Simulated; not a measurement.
## Sr₂Mg: what symmetry allows forces and stress to be

```xyz
3
Lattice="-2.4783 1.8985 6.9954 1.8985 -2.4783 6.9954 2.4256 2.4256 -7.1649" Properties=species:S:1:pos:R:3 pbc="T T T"
Sr   -0.2589   -0.2589    4.9838
Sr   -0.2456   -0.2456    9.0698
Mg   -0.0753   -0.0753   -0.0627
```

Computed with an electronic-structure code, DFT PBEsol, scalar-relativistic, plane waves, PAW.

Settings: cutoff 420 eV, Γ-centred mesh 10×10×12 on the computed 3-atom cell, Gaussian smearing of 0.10 eV; no spin polarisation.

This distorted cell has space group Cm, with 2 operations.

Q: Without a calculation: in which directions can each atom feel a force?

A: A force must be left unchanged by every operation that keeps its atom in place, so it lies in the space that those operations leave fixed. Atoms that the group maps onto each other feel forces of one size.
```tsv
atom	site symmetry	operations at the site	equivalent to atom	allowed force (Cartesian)
Sr1	m	2	1	in the plane normal to (0.71, -0.71, 0.00)
Sr2	m	2	2	in the plane normal to (0.71, -0.71, 0.00)
Mg3	m	2	3	in the plane normal to (0.71, -0.71, 0.00)
```

That leaves 6 independent force components of 9, tied by 2 conditions that the forces sum to zero, so 4 remain. A relaxation in this cell that keeps the symmetry moves the atoms in these directions alone.

Q: And the stress tensor?

A: It must be invariant under the point group, which leaves 4 independent components: xx = yy, yz = xz.

Q: Do the computed values obey this?

A: Yes. Forces (eV/Å):
```
Sr1  0.036  0.036  0.164
Sr2 -0.277 -0.277 -0.328
Mg3  0.240  0.240  0.164
```

Stress (GPa, compression positive, xx yy zz yz xz xy): -1.03 -1.03 -0.24 1.27 1.27 0.62. The program imposes the same operations on density, forces and stress, so this confirms the analysis and is no independent test of the calculation.

Timing: the PBEsol single point behind this (3 atoms in its input) took 31 s on one thread (processor not recorded). The program was a development build.
